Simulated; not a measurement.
Phonons of a relaxed structure of Ta by density-functional perturbation theory (low response-accuracy setting, no LO–TO term) at Γ and zone-boundary points with q components 0 or ½ of the primitive reciprocal vectors. These are PBEsol (plane waves to 420 eV, PAW, scalar-relativistic) values and carry that method's errors. Γ-centred k-mesh 20×20×20, Fermi–Dirac smearing 0.05 eV. The values are rounded to 5 cm⁻¹; in metals and narrow-gap cells they move by 10 % and more with mesh and smearing.

```yaml
crystal:
  lattice:
    - [-1.64096, 1.64096, 1.64096]
    - [1.64096, -1.64096, 1.64096]
    - [1.64096, 1.64096, -1.64096]
  atoms:
    - { symbol: Ta, position: [0.00000, 0.00000, 0.00000] }
```

Space group Im-3m (No. 229), bcc (W type).

| q | wavenumbers (cm⁻¹; i marks imaginary) |
|---|---|
| Γ | 0 (×3) |
| N (½, 0, 0) | 95, 140, 145 |
| H (½, ½, ½) | 165 (×3) |

No instability shows at these points (nothing beyond 15i cm⁻¹, the threshold used here). Other wavevectors were not sampled, so this does not prove stability.

No spin polarisation in the result.
